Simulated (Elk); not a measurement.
Doping AgCl through the nuclear charge of Cl

Fractional nuclear charges stand for the mean of neighbouring elements (the virtual-crystal approximation); no such atom exists.

The cell is held:

```
cell (Å)
  0.0000 2.7350 2.7350
  2.7350 0.0000 2.7350
  2.7350 2.7350 0.0000
atom  nuclear charge  fractional position
  1  47.00  0.0000 0.0000 0.0000
  2  17.00  0.5000 0.5000 0.5000
```

The cell is entry 9008597 of the Crystallography Open Database, unrelaxed; the entry departs somewhat from later or room-temperature determinations.

Computed with Elk 11.2.3 (with local patches); functional PBEsol, scalar-relativistic. Settings: a Γ-centred 10×10×10 k mesh, Fermi–Dirac smearing of 0.054 eV, R·Kmax = 7.5, lmax = 8, sphere radii Ag 2.65, Cl 2.25 bohr, no spin polarisation. Methods: all-electron APW+lo with Dirac cores.

The Elk basis is close to the shipped one, so empty levels can be off by a tenth of an eV or more.

Atom 2 changes charge, and the electrons follow. The Ag 3d5/2 level counts as depth below the Fermi level (valence top where gapped). N(EF) comes from the interpolated density of states, gaps from the mesh and a band path.

```json
{"charges": "16.95 (S–Cl)", "gap (eV)": "0.00", "N(EF), interpolated DOS (states/eV/atom)": "0.26", "sphere electrons − Z, atom 2": "-1.247", "interstitial electrons": "2.354", "Ag 3d5/2 (eV)": "350.75"}
{"charges": "17.05 (Cl–Ar)", "gap (eV)": "0.00", "N(EF), interpolated DOS (states/eV/atom)": "0.04", "sphere electrons − Z, atom 2": "-1.231", "interstitial electrons": "2.327", "Ag 3d5/2 (eV)": "352.55"}
{"charges": "17.15 (Cl–Ar)", "gap (eV)": "0.00", "N(EF), interpolated DOS (states/eV/atom)": "0.12", "sphere electrons − Z, atom 2": "-1.222", "interstitial electrons": "2.308", "Ag 3d5/2 (eV)": "353.04"}
{"charges": "17.30 (Cl–Ar)", "gap (eV)": "0.00", "N(EF), interpolated DOS (states/eV/atom)": "0.22", "sphere electrons − Z, atom 2": "-1.211", "interstitial electrons": "2.280", "Ag 3d5/2 (eV)": "353.20"}
{"charges": "host + 0.30 e on a uniform background", "gap (eV)": "0.00", "N(EF), interpolated DOS (states/eV/atom)": "?", "sphere electrons − Z, atom 2": "?", "interstitial electrons": "2.470", "Ag 3d5/2 (eV)": "353.53"}
```

Task: What belongs in the row "host + 0.30 e on a uniform background", column "sphere electrons − Z, atom 2"?

Result: -1.188.

Task: What belongs in the row "host + 0.30 e on a uniform background", column "N(EF), interpolated DOS (states/eV/atom)"?

Result: 0.23.

Task: One more run of the series gave gap (eV) = 0.73, N(EF), interpolated DOS (states/eV/atom) = 0, sphere electrons − Z, atom 2 = -1.236, interstitial electrons = 2.335, Ag 3d5/2 (eV) = 350.63. Which charges did it have?

Result: 17.00 (Cl). This is the case that was computed; others weren't tested.

Cost: 5 timed runs behind this (inputs of 2 atoms) needed 17 to 18 s of wall time each (median 17 s), on one thread of Arm Neoverse V2. Launch command: `OMP_NUM_THREADS=1 elk`. The machines were shared with other jobs.
